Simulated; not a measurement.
Unnamed-code input:

Unnamed-code input:
```yaml
crystal:
  lattice:
    - [0.0, 2.9443936949, 2.9443936949]
    - [2.9443936949, 0.0, 2.9443936949]
    - [2.9443936949, 2.9443936949, 0.0]
  atoms:
    - { symbol: La, position: [0.0, 0.0, 0.0] }
    - { symbol: S, position: [0.5, 0.5, 0.5] }
kpoints:
  mp_grid: { grid: [12, 12, 12] }
hamiltonian:
  xc: r2scan
  pseudopotentials: { paw: { folder: ./paw }, kind: paw }
scf:
  occupations: { method: gaussian, width: 0.05 }
relax:
  f_tol: 0.01
  max_steps: 60
  cell: { stress_tol: 0.008 }
output: { eigenvalues: true }
```

Output (shortened):

```
Relaxation: its limit of steps is 60 (relax.max_steps)
Pseudopotentials: kind: paw
Pseudopotential: La, paw, valence charge 11
Pseudopotential: S, paw, valence charge 6
Functional definition: r2SCAN
Crystal: 2 atoms, lattice volume = 51.053 Å³
Basis set: ecut = 500 eV, 1291 PW (Γ), exchange–correlation on 128×128×128 points (64 copies of the dense FFT grid, shifted against one another)
Bands: 13, of which v1, the nominal top of the filled ones, is band 9 counted from 1 (8 counted from 0)
Symmetry: 48 space group operations
Space group: Fm-3m (ITA 225), of the structure as read, at distance tolerance 3.7e-5 Å
k-points: 72 of 1728
PAW frozen core: La, regenerated for the run's functional
PAW frozen core: S, regenerated for the run's functional
Initial density: superposition of atomic densities (chi_scale 0.1, normalization cell, long waves kept (reshape's long-wave potential 0.00 eV rms))
Initial wavefunctions: pseudopotential atomic-orbital guess
Eigensolver: davidson
Functional: x = r2scan, c = r2scan; τ floored in thin density (d = 2e-4 eV/Å³)
all-band conjugate gradients solve this SCF's bands
SCF 1 converged in 8 iterations: F = -7175.558779 eV  dr2 = 6.62e-10
relax step   1: F+E_penalty+E_count = -7175.55877932 eV  Δ(F+E_penalty+E_count) = +0.000e0 eV  max|allowed force component| = 0.0 eV/Å  Δτ_max = 0.0000 Å  P = -0.024 GPa  Ω = 51.053 Å³  (8 SCF iters, dr2 threshold 1.00e-7 eV, accepted)
density extrapolation: transplant  |δρ|_rms = 2.139e-2 e/Å³  SAD shift = 2.645e-4 e/Å³
Crystal: 2 atoms, lattice volume = 51.019 Å³
Initial density: handed on by an earlier stage of this run
Initial wavefunctions: those handed on with the density
SCF 2 converged in 4 iterations: F = -7175.558783 eV  dr2 = 1.20e-9
relax step   2: F+E_penalty+E_count = -7175.55878313 eV  Δ(F+E_penalty+E_count) = -3.813e-6 eV  max|allowed force component| = 0.0 eV/Å  Δτ_max = 0.0000 Å  P = +0.031 GPa  Ω = 51.019 Å³  energy of the carried Pulay correction = +4.541e-6 eV  (4 SCF iters, dr2 …
density extrapolation: transplant  |δρ|_rms = 2.139e-2 e/Å³  SAD shift = 1.492e-4 e/Å³
Crystal: 2 atoms, lattice volume = 51.038 Å³
SCF 3 converged in 7 iterations: F = -7175.558782 eV  dr2 = 4.68e-14
relax step   3: F+E_penalty+E_count = -7175.55878241 eV  Δ(F+E_penalty+E_count) = -3.094e-6 eV  max|allowed force component| = 0.0 eV/Å  Δτ_max = 0.0000 Å  P =  0.000 GPa  Ω = 51.038 Å³  energy of the carried Pulay correction = +1.980e-6 eV  (7 SCF iters, accepted)
Crystal: 2 atoms, lattice volume = 51.038 Å³
Initial wavefunctions: pseudopotential atomic-orbital guess (no wavefunctions were taken with the density)
SCF 4 converged in 6 iterations: F = -7175.558782 eV  dr2 = 4.04e-13
relax step   4: F+E_penalty+E_count = -7175.55878241 eV  Δ(F+E_penalty+E_count) = +3.638e-12 eV  max|allowed force component| = 0.0 eV/Å  Δτ_max = 0.0000 Å  P =  0.000 GPa  Ω = 51.038 Å³  stress off target by 8.54e-5 GPa  SCF on the basis re-selected at this …
SCF converged after 6 iterations
Stability not checked: this state was not tested for a lower state beside it, because too few of the mixer's solves of this state at the end of the SCF gave a …
Free energy (F): -7175.558782 eV
Harris-Foulkes:  -7175.558782 eV  (|F-HF|=9.09e-13)
Internal energy: -7175.557667 eV  (E = F + TS)
E sigma→0 (E₀):  -7175.558225 eV
Entropy (-TS):   -0.001115 eV (-0.558 meV/atom)
Fermi energy:    11.719162 eV
--- Per-component energies (eV) ---
  E_band       = -33.945939
  E_kinetic    = 293.118364
  E_local      = -384.597568  (includes V_loc(G=0)·N_el)
  E_nonlocal   = 120.322636
  E_hartree    = 128.309280
  E_xc         = -220.412527
  E_vxc        = -248.001556  (∫ρ·V_xc dr)
  E_paw        = -6056.206531  (= ΣΔE_a)
  E_vpaw       = -83.383658  (= ΣTr[D̂ρ^β])
  E_aug_tail   =  0.000000  (compensation charges beyond the density's cutoff)
  E_vtau       = 11.977276  (kinetic-family band-sum trace: ∫τ·v_τ [+ j·A + Jᵃ·Aᵃ] dr)
  E_ewald      = -1056.049777
  E_core_change = -0.041544  (= ΣΔE_core)
  E_smearing   = -0.001115  (= −TS)
  E_closure    = 0.000000  (closes the sum)
  Σ components = -7175.558782   (vs F -7175.558782, Δ=0.00e0)
--- Forces (eV/Å), atoms counted from 1 ---
  atom   1  La     0.00000000     0.00000000     0.00000000
  atom   2  S      0.00000000     0.00000000     0.00000000
  max |Σ_I F_I| component: 0.0 eV/Å
--- Stress (GPa, compression-positive) ---
       -0.000085       0.000000       0.000000
        0.000000      -0.000085       0.000000
        0.000000       0.000000      -0.000085
  P = ⅓ Tr σ = -0.0001 GPa (-0.001 kbar)
  The stress holds the Pulay correction. Without it, at fixed plane waves, as pw.x and ABINIT print it: P = -0.0217 GPa
  The stress includes an estimate of the error left by incomplete SCF convergence (largest component 0.0000 GPa).
--- Band table (eV; the first three rows and the last of 72) ---
  k-point 0: bands = ["-22.7364", "-5.8240", "-5.8240", "-5.8240", "-3.0403", "8.0232", "8.0232", "8.0232", "11.8892", "11.8892", "11.8892", "12.8898", "12.8898"]
  k-point 1: bands = ["-22.7314", "-5.9381", "-5.8274", "-5.8274", "-2.9086", "7.7947", "7.8814", "7.8814", "11.8583", "11.9925", "11.9925", "13.0623", "13.0623"]
  k-point 2: bands = ["-22.7178", "-6.2100", "-5.8367", "-5.8367", "-2.5872", "7.2521", "7.5441", "7.5441", "11.8582", "12.2771", "12.2771", "13.3774", "13.3774"]
  k-point 71: bands = ["-22.6385", "-6.3109", "-6.2860", "-6.2860", "-2.3837", "6.5848", "7.5259", "7.5259", "12.1955", "12.1955", "13.5865", "13.5865", "13.6351"]
  band table: 13 of 13 bands, residual norms ≤ 1.0e-3 eV
--- Relaxed structure (3 steps of the walk, 2 accepted, 1 SCFs on fresh bases) ---
  F+E_penalty+E_count = -7175.55878241 eV   max|allowed force component| = 0.0 eV/Å   (the final SCF, on the basis selected at the relaxed cell)
to start a new deck from the relaxed geometry:
  cell:  # Å, volume = 51.0379 Å³
    - [0.0, 2.9441117551355065, 2.9441117551355065]
    - [2.9441117551355065, 0.0, 2.9441117551355065]
    - [2.9441117551355065, 2.9441117551355065, 0.0]
  atoms:
    - { symbol: La, position: [5.306084128328336e-48, -6.932766853801257e-48, -5.46100629265909e-48] }
    - { symbol: S, position: [0.49999999999999994, 0.49999999999999994, 0.49999999999999994] }
```

Cost: around 26 core-seconds (rough) on shared cores.

The workflow started from a Materials Project entry (that database holds measured and hypothetical structures alike); the Crystallography Open Database files this formula in space group No. 225, but the cells were not matched. Its standing as an ambient phase is unchecked. The r²SCAN relaxation kept the symmetry of its start; whether a distortion lowers the energy is not shown. Scalar-relativistic: spin–orbit coupling is off unless named, which matters more the heavier the elements.

Potentials: the earlier of the program's two PAW sets. The files were generated under PBE; for other functionals the program regenerates the frozen cores, and for LDA and PBEsol the local potential too.

The unnamed code is a plane-wave DFT program.
